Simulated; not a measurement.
# La2Sb

Method: r²SCAN, scalar-relativistic; no spin polarisation; PAW, 500 eV, Γ-centred 8×8×8 mesh, 0.05 eV Gaussian smearing; PAW files: the program's generated set soft_2.

```
La Sb
1.0
    -2.32816    2.32816    9.15236
     2.32816   -2.32816    9.15236
     2.32816    2.32816   -9.15236
La Sb
4 2
Direct
  0.50000 0.00000 0.50000
  0.00000 0.50000 0.50000
  0.32104 0.32104 0.00000
  0.67896 0.67896 0.00000
  0.13829 0.13829 0.00000
  0.86171 0.86171 0.00000
```

The chain of runs began from a cell as deposited in COD, expanded in volume.

Cell and atoms are those of this level's equilibrium.

The cell has space group I4/mmm (read at 0.01 Å). In it the stress is -0.04, -0.04, -0.07, 0.00, 0.00, 0.00 GPa and the largest force component 0.003 eV/Å. Each change below starts from this cell, without further relaxation. Stress is in GPa, positive in compression, in the order xx, yy, zz, yz, xz, xy; energies are counted from the cell above and are free energies with the smearing's entropy, which match forces and stress in a metal.

Question: What happens when atom 2 (La) is moved by 0.08 Å along y?

Answer: The energy changes by 6.1 meV per cell, and the force on it along the shift is -0.152 eV/Å (−F/u = 1.90 eV/Å²). Stress: -0.05, -0.05, -0.08, 0.00, 0.00, 0.00.
```
atom  Fx (eV/Å)      Fy      Fz
 La1      0.000   0.012   0.000
 La2      0.000  -0.152   0.000
 La3      0.000   0.018   0.008
 La4      0.000   0.018  -0.008
 Sb5      0.000   0.052  -0.003
 Sb6      0.000   0.052   0.003
```
In a harmonic crystal the energy would rise by −½F·u = ½ × 1.90 × 0.08² eV = 6.1 meV, which matches.

Question: What stress follows from an engineering strain of 1 % in zz, atoms carried along?

Answer: -0.33, -0.33, -1.18, 0.00, 0.00, 0.00 GPa; the energy changes by 7.8 meV per cell.
| atom | Fx (eV/Å) | Fy | Fz |
| --- | --- | --- | --- |
| La1 | 0.000 | 0.000 | 0.000 |
| La2 | 0.000 | 0.000 | 0.000 |
| La3 | 0.000 | 0.000 | -0.020 |
| La4 | 0.000 | 0.000 | 0.020 |
| Sb5 | 0.000 | 0.000 | -0.003 |
| Sb6 | 0.000 | 0.000 | 0.003 |
The change of the stress over the strain gives a clamped-atom stiffness of about 111 GPa for this component, a secant value that lies under the elastic constant in tension and over it in compression, by several per cent for each per cent of strain.
In a harmonic crystal the energy would rise by V(½Cε² − σ₀ε), with σ₀ the stress of the unstrained cell, = 7.7 meV, which matches.

Question: All atoms and the cell are disturbed at random:
```xyz
6
Lattice="-2.2348 2.3444 9.3420 2.3556 -2.2832 9.3571 2.3068 2.3552 -9.3264" Properties=species:S:1:pos:R:3 pbc="T T T"
La   -0.0319    2.3542   -0.0410
La    2.3328    0.0399   -0.0055
La    0.0740   -0.0689    6.0135
La    0.0630   -0.0253   12.6394
Sb    0.0650   -0.0619    2.5280
Sb    0.1058    0.2701   16.2871
```
Give the energy change, the stress and the forces.

Answer: 357.3 meV per cell; stress -0.12, -0.68, -1.72, 0.27, -0.34, -1.31 GPa.
```tsv
atom	Fx (eV/Å)	Fy	Fz
La1	0.181	0.210	0.442
La2	-0.008	0.024	0.224
La3	-0.305	0.754	-0.207
La4	0.172	0.008	0.271
Sb5	-0.300	0.129	0.183
Sb6	0.261	-1.126	-0.912
```

These numbers lack spin–orbit coupling.

Cost: 4 timed runs behind this (r2SCAN single point; inputs of 6 atoms) needed 44 s to 2.9 min of wall time each, on 4 threads of Arm Neoverse V1. Launch command: `dft run input.yaml --threads 4 --pin off --max-ram 8192MiB --backend cpu --events-out ev --progress --plain --runs-dir out`. The hosts were shared, and the program was a development build.
